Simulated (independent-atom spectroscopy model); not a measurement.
# X-ray reflectivity of CdTe / HfO₂ / WSe₂ / PbS / Si

Simulated: specular X-ray reflectivity by Parratt recursion with Névot-Croce roughness and Henke factors; no beam divergence or background; θ is the grazing angle of incidence, not 2θ. Photon energy 8047.8 eV; layers from the top.

```csv
layer,density (g/cm³),thickness (nm),roughness of its top (nm)
CdTe,5.35,6.88,0.55
HfO₂,9.55,7.37,0.56
WSe₂,8.73,5.2,0.41
PbS,7.41,39.8,0.23
Si,2.33,substrate,0.16
```

| θ (°) | log₁₀ R |
| --- | --- |
| 0.07 | -0.02 |
| 0.09 | -0.03 |
| 0.11 | -0.04 |
| 0.13 | -0.04 |
| 0.15 | -0.05 |
| 0.17 | -0.06 |
| 0.19 | -0.07 |
| 0.21 | -0.08 |
| 0.23 | -0.09 |
| 0.25 | -0.11 |
| 0.27 | -0.12 |
| 0.29 | -0.14 |
| 0.31 | -0.17 |
| 0.33 | -0.22 |
| 0.35 | -0.29 |
| 0.37 | -0.43 |
| 0.39 | -0.71 |
| 0.41 | -1.06 |
| 0.43 | -1.81 |
| 0.45 | -2.50 |
| 0.47 | -1.96 |
| 0.49 | -1.94 |
| 0.51 | -2.30 |
| 0.53 | -1.85 |
| 0.55 | -2.01 |
| 0.57 | -2.18 |
| 0.59 | -1.77 |
| 0.61 | -1.87 |
| 0.63 | -2.09 |
| 0.65 | -1.83 |
| 0.67 | -1.87 |
| 0.69 | -2.30 |
| 0.71 | -2.26 |
| 0.73 | -2.17 |
| 0.75 | -2.63 |
| 0.77 | -2.87 |
| 0.79 | -2.44 |
| 0.81 | -2.63 |
| 0.83 | -3.11 |
| 0.85 | -2.62 |
| 0.87 | -2.55 |
| 0.89 | -3.04 |
| 0.91 | -3.50 |
| 0.93 | -3.05 |
| 0.95 | -3.22 |
| 0.97 | -3.91 |
| 0.99 | -3.82 |
| 1.01 | -4.31 |
| 1.03 | -4.00 |
| 1.05 | -3.24 |

The reflectivity stays below one half from 0.37° on. Away from its ends the grid shows 10 minima deeper than 0.02 in log₁₀ R, and log₁₀ R is -3.2 at 1.05°. Above the critical angle this step would barely resolve the fastest fringes.
